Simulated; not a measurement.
Unnamed-code input:

Unnamed-code input:
```yaml
crystal:
  lattice:
    - [4.0434074816, 0.0, 0.0]
    - [-2.0217037408, 3.5016935969, 0.0]
    - [0.0, 0.0, 5.3199074603]
  atoms:
    - { symbol: Te, position: [0.3333333333, 0.6666666667, 0.2559157466] }
    - { symbol: Te, position: [0.6666666667, 0.3333333333, 0.7440842534] }
    - { symbol: Pt, position: [0.0, 0.0, 0.0] }
kpoints:
  mp_grid: { grid: [17, 17, 11] }
hamiltonian:
  xc: r2scan
  dispersion: d4
  pseudopotentials: { kind: paw }
scf:
  occupations: { method: fermi_dirac, width: 0.1 }
elastic: { mode: relaxed_ion, stencil: two_point, amplitude: 0.005, f_tol: 0.0005 }
```

Output (shortened):

```
Pseudopotentials: kind: paw
Pseudopotential: Te, paw, valence charge 16
Pseudopotential: Pt, paw, valence charge 18
Functional definition: r2SCAN
Crystal: 3 atoms, lattice volume = 75.323 Å³
Basis set: ecut = 500 eV, 1945 PW (Γ), exchange–correlation on 120×120×160 points (64 copies of the dense FFT grid, shifted against one another)
Bands: 30, of which v1, the nominal top of the filled ones, is band 25 counted from 1 (24 counted from 0)
Symmetry: 12 space group operations
Space group: P-3m1 (ITA 164), of the structure as read, at distance tolerance 4.2e-5 Å
k-points: 318 of 3179
PAW frozen core: Te, regenerated for the run's functional
PAW frozen core: Pt, regenerated for the run's functional
Initial wavefunctions: pseudopotential atomic-orbital guess
Eigensolver: davidson
Functional: x = r2scan, c = r2scan; τ floored in thin density (d = 2e-4 eV/Å³)
all-band conjugate gradients solve this SCF's bands
SCF 1 converged in 11 iterations: F = -26528.311905 eV  dr2 = 1.45e-14
relax step   1: F+E_penalty+E_count = -26528.31190473 eV  Δ(F+E_penalty+E_count) = +0.000e0 eV  max|allowed force component| = 9.134e-3 eV/Å  Δτ_max = 0.0000 Å  (11 SCF iters, accepted)
Crystal: 3 atoms, lattice volume = 75.323 Å³
Initial density: handed on by an earlier stage of this run
Initial wavefunctions: pseudopotential atomic-orbital guess (no wavefunctions were taken with the density)
SCF 2 converged in 11 iterations: F = -26528.311824 eV  dr2 = 7.64e-15
relax step   2: F+E_penalty+E_count = -26528.31182394 eV  Δ(F+E_penalty+E_count) = +8.079e-5 eV  max|allowed force component| = 3.112e-2 eV/Å  Δτ_max = 0.0037 Å  (11 SCF iters, rejected (line search))
density extrapolation: transplant  |δρ|_rms = 3.766e-2 e/Å³  SAD shift = 8.133e-3 e/Å³
Crystal: 3 atoms, lattice volume = 75.323 Å³
Initial wavefunctions: those handed on with the density
SCF 3 converged in 9 iterations: F = -26528.311912 eV  dr2 = 3.38e-15
relax step   3: F+E_penalty+E_count = -26528.31191229 eV  Δ(F+E_penalty+E_count) = -7.560e-6 eV  max|allowed force component| = 3.501e-5 eV/Å  Δτ_max = 0.0008 Å  (9 SCF iters, accepted)
Crystal: 3 atoms, lattice volume = 75.323 Å³
SCF 4 converged in 9 iterations: F = -26528.311912 eV  dr2 = 1.34e-14
[...]
Crystal: 3 atoms, lattice volume = 75.700 Å³
SCF 22 converged in 2 iterations: F = -26528.311645 eV  dr2 = 5.99e-16
Crystal: 3 atoms, lattice volume = 75.323 Å³
Basis set: ecut = 500 eV, 1923 PW (Γ), exchange–correlation on 120×120×160 points (64 copies of the dense FFT grid, shifted against one another)
SCF 23 converged in 10 iterations: F = -26528.311519 eV  dr2 = 9.15e-14
relax step   1: F+E_penalty+E_count = -26528.31151933 eV  Δ(F+E_penalty+E_count) = +0.000e0 eV  max|allowed force component| = 3.475e-2 eV/Å  Δτ_max = 0.0000 Å  (10 SCF iters, accepted)
density extrapolation: transplant  |δρ|_rms = 3.768e-2 e/Å³  SAD shift = 6.404e-3 e/Å³
Crystal: 3 atoms, lattice volume = 75.323 Å³
SCF 24 converged in 9 iterations: F = -26528.311646 eV  dr2 = 4.03e-15
relax step   2: F+E_penalty+E_count = -26528.31164649 eV  Δ(F+E_penalty+E_count) = -1.272e-4 eV  max|allowed force component| = 2.226e-2 eV/Å  Δτ_max = 0.0022 Å  (9 SCF iters, accepted)
density extrapolation: transplant  |δρ|_rms = 3.768e-2 e/Å³  SAD shift = 1.228e-2 e/Å³
Crystal: 3 atoms, lattice volume = 75.323 Å³
SCF 25 converged in 9 iterations: F = -26528.311735 eV  dr2 = 1.52e-14
relax step   3: F+E_penalty+E_count = -26528.31173542 eV  Δ(F+E_penalty+E_count) = -8.892e-5 eV  max|allowed force component| = 1.403e-3 eV/Å  Δτ_max = 0.0043 Å  (9 SCF iters, accepted)
density extrapolation: transplant  |δρ|_rms = 3.768e-2 e/Å³  SAD shift = 7.616e-4 e/Å³
Crystal: 3 atoms, lattice volume = 75.323 Å³
SCF 26 converged in 8 iterations: F = -26528.311736 eV  dr2 = 1.32e-14
relax step   4: F+E_penalty+E_count = -26528.31173584 eV  Δ(F+E_penalty+E_count) = -4.183e-7 eV  max|allowed force component| = 1.268e-5 eV/Å  Δτ_max = 0.0003 Å  (8 SCF iters, accepted)
Crystal: 3 atoms, lattice volume = 75.323 Å³
SCF 27 converged in 2 iterations: F = -26528.311736 eV  dr2 = 1.64e-14
Crystal: 3 atoms, lattice volume = 75.323 Å³
SCF 28 converged in 11 iterations: F = -26528.311524 eV  dr2 = 9.55e-15
relax step   1: F+E_penalty+E_count = -26528.31152439 eV  Δ(F+E_penalty+E_count) = +0.000e0 eV  max|allowed force component| = 3.405e-2 eV/Å  Δτ_max = 0.0000 Å  (11 SCF iters, accepted)
density extrapolation: transplant  |δρ|_rms = 3.768e-2 e/Å³  SAD shift = 1.775e-2 e/Å³
Crystal: 3 atoms, lattice volume = 75.323 Å³
SCF 29 converged in 9 iterations: F = -26528.311739 eV  dr2 = 3.56e-14
relax step   2: F+E_penalty+E_count = -26528.31173871 eV  Δ(F+E_penalty+E_count) = -2.143e-4 eV  max|allowed force component| = 9.191e-4 eV/Å  Δτ_max = 0.0062 Å  (9 SCF iters, accepted)
density extrapolation: transplant  |δρ|_rms = 3.768e-2 e/Å³  SAD shift = 3.564e-4 e/Å³
Crystal: 3 atoms, lattice volume = 75.323 Å³
SCF 30 converged in 7 iterations: F = -26528.311739 eV  dr2 = 2.34e-14
relax step   3: F+E_penalty+E_count = -26528.31173883 eV  Δ(F+E_penalty+E_count) = -1.205e-7 eV  max|allowed force component| = 1.304e-5 eV/Å  Δτ_max = 0.0001 Å  (7 SCF iters, accepted)
Crystal: 3 atoms, lattice volume = 75.323 Å³
SCF 31 converged in 2 iterations: F = -26528.311739 eV  dr2 = 2.39e-14
SCF converged after 2 iterations
Stability not checked: this state was not tested for a lower state beside it, because too few of the mixer's solves of this state at the end of the SCF gave a …
Free energy (F): -26528.311912 eV
Harris-Foulkes:  -26528.311912 eV  (|F-HF|=1.09e-11)
Internal energy: -26528.275683 eV  (E = F + TS)
E sigma→0 (E₀):  -26528.293798 eV
Entropy (-TS):   -0.036229 eV (-12.076 meV/atom)
Fermi energy:    13.203965 eV
--- Per-component energies (eV) ---
  E_band       = -764.344509
  E_kinetic    = 999.852279
  E_local      = -4607.117892  (includes V_loc(G=0)·N_el)
  E_nonlocal   = -419.766234
  E_hartree    = 2435.696565
  E_xc         = -481.452211
  E_vxc        = -562.658888  (∫ρ·V_xc dr)
  E_paw        = -18853.289143  (= ΣΔE_a)
  E_vpaw       = -1081.472750  (= ΣTr[D̂ρ^β])
  E_aug_tail   = 0.000072  (compensation charges beyond the density's cutoff)
  E_vtau       = 35.425774  (kinetic-family band-sum trace: ∫τ·v_τ [+ j·A + Jᵃ·Aᵃ] dr)
  E_ewald      = -5601.955625
  E_disp       = -0.581711  (pairwise vdW)
  E_core_change = 0.338216  (= ΣΔE_core)
  E_smearing   = -0.036229  (= −TS)
  E_closure    = 0.000000  (closes the sum)
  Σ components = -26528.311912   (vs F -26528.311912, Δ=0.00e0)
--- Forces (eV/Å), atoms counted from 1 ---
  atom   1  Te     0.00000000     0.00000000    -0.00003501
  atom   2  Te     0.00000000     0.00000000     0.00003501
  atom   3  Pt     0.00000000     0.00000000     0.00000000
  max |Σ_I F_I| component: 5.78e-19 eV/Å
--- Stress (GPa, compression-positive) ---
       -0.009969       0.000000       0.000000
        0.000000      -0.009969       0.000000
        0.000000       0.000000      -0.009553
  P = ⅓ Tr σ = -0.0098 GPa (-0.098 kbar)
  The stress holds the Pulay correction. Without it, at fixed plane waves, as pw.x and ABINIT print it: P = -0.0397 GPa
  The stress includes an estimate of the error left by incomplete SCF convergence (largest component 0.0000 GPa).
--- Band table (eV; the first three rows and the last of 318) ---
  k-point 0: bands = ["-88.1334", "-41.7784", "-41.7784", "-41.6935", "-25.2936", "-25.2936", "-25.2774", "-25.2764", "-25.2764", "-25.2748", "-25.2748", "-25.2744", "-25.2672", "-25.2672", "-1.2531", "2.1383", "6.2363", "7.2563", "7.2563", "9.2082", …
  k-point 1: bands = ["-88.1334", "-41.7784", "-41.7784", "-41.6935", "-25.2933", "-25.2933", "-25.2774", "-25.2766", "-25.2766", "-25.2750", "-25.2750", "-25.2744", "-25.2672", "-25.2672", "-1.2153", "2.0032", "6.4069", "7.2628", "7.2628", "9.2056", …
  k-point 2: bands = ["-88.1334", "-41.7784", "-41.7784", "-41.6935", "-25.2924", "-25.2924", "-25.2773", "-25.2769", "-25.2769", "-25.2757", "-25.2757", "-25.2745", "-25.2670", "-25.2670", "-1.1036", "1.6615", "6.8474", "7.2805", "7.2805", "9.1989", …
  k-point 317: bands = ["-88.1334", "-41.7811", "-41.7807", "-41.6932", "-25.2871", "-25.2865", "-25.2859", "-25.2804", "-25.2741", "-25.2738", "-25.2732", "-25.2695", "-25.2678", "-25.2677", "1.0728", "1.1408", "6.7475", "7.0323", "7.2548", "8.7749", …
  band table: 30 of 30 bands, residual norms ≤ 1.0e-3 eV
--- Elastic constants: 3 strain directions × 2 members + reference (group order 12) ---
  dense FFT box of the reference and of every strained cell: 30×30×40
  strains applied: 11, 33, 23; error gains …
  pairwise dispersion correction: d4 (s6 = 1.0, s8 = 0.6018749, s9 = 1.0, a1 = 0.51559235, a2_bohr = 5.77342911), with the weights of each atom's references …
  reference relaxed by the batch: 3 steps …
  largest displacement 8.3e-4 Å; the constants are those of the deck's cell at these positions:
  atoms:
    - { symbol: Te, position: [0.33333333333333337, 0.6666666666666667, 0.2560719942010589] }
    - { symbol: Te, position: [0.6666666666666665, 0.33333333333333337, 0.743928005798941] }
    - { symbol: Pt, position: [0.0, 0.0, 0.0] }
  C = ∂σ_k/∂η_j (tension-positive GPa; Voigt order 11 22 33 23 13 12):
       160.841     51.305     30.039    -16.919      0.000      0.000
        51.305    160.841     30.039     16.919      0.000      0.000
        30.026     30.026     42.798      0.000      0.000      0.000
       -16.920     16.920      0.000     29.548      0.000      0.000
         0.000      0.000      0.000      0.000     29.548    -16.920
         0.000      0.000      0.000      0.000    -16.919     54.768
  reference stress σ⁰ (GPa):      0.010      0.010      0.010      0.000      0.000      0.000
  moduli (Voigt/Reuss/Hill, GPa): K = 65.25/40.96/53.10   G = 39.65/27.72/33.68   E = 83.41   ν = 0.238
  mechanically stable: yes (min eigenvalue of sym C = 21.06 GPa)
  strain η (Voigt 11):  stress-route row diagonal C_11 = 160.84 GPa, energy-path curvature d²(F+E_count+ΔE)/dδ²/Ω₀ = 160.85 GPa
         δ    σ_11 (GPa)             F (eV)   n_scf  n_hpsi   n_pw
    -5.000e-3      -0.8022      -26528.3109837       2  228174   1936   relax 4 steps, max|allowed force component| 1.28e-4 eV/Å
     5.000e-3       0.8062      -26528.3109492       2  229421   1953   relax 3 steps, max|allowed force component| 2.23e-5 eV/Å
  strain η (Voigt 33):  stress-route row diagonal C_33 = 42.80 GPa, energy-path curvature d²(F+E_count+ΔE)/dδ²/Ω₀ = 42.78 GPa
         δ    σ_33 (GPa)             F (eV)   n_scf  n_hpsi   n_pw
    -5.000e-3      -0.2144      -26528.3116742       2   85199   1929   relax 3 steps, max|allowed force component| 5.68e-6 eV/Å
     5.000e-3       0.2136      -26528.3116445       2   81942   1951   relax 3 steps, max|allowed force component| 9.36e-6 eV/Å
  strain η (Voigt 23):  stress-route row diagonal C_44 = 29.55 GPa, energy-path curvature d²(F+E_count+ΔE)/dδ²/Ω₀ = 29.54 GPa
         δ    σ_23 (GPa)             F (eV)   n_scf  n_hpsi   n_pw
    -5.000e-3      -0.1496      -26528.3117358       2  225578   1945   relax 4 steps, max|allowed force component| 1.27e-5 eV/Å
     5.000e-3       0.1459      -26528.3117388       2  226712   1945   relax 3 steps, max|allowed force component| 1.30e-5 eV/Å
```

Cost: roughly 40 core-minutes on shared cores.

Symmetry was held in the r²SCAN+D4 relaxation; of distortions, only those at the zone centre were tested. The run is not spin-polarised. As this level gives no gap, shear constants depend on the k-mesh and smearing (Fermi–Dirac, 0.1 eV here). Scalar-relativistic: spin–orbit coupling is off unless named, which matters more the heavier the elements.

Potentials: the later of the program's two PAW sets.

The unnamed code is a plane-wave DFT program.
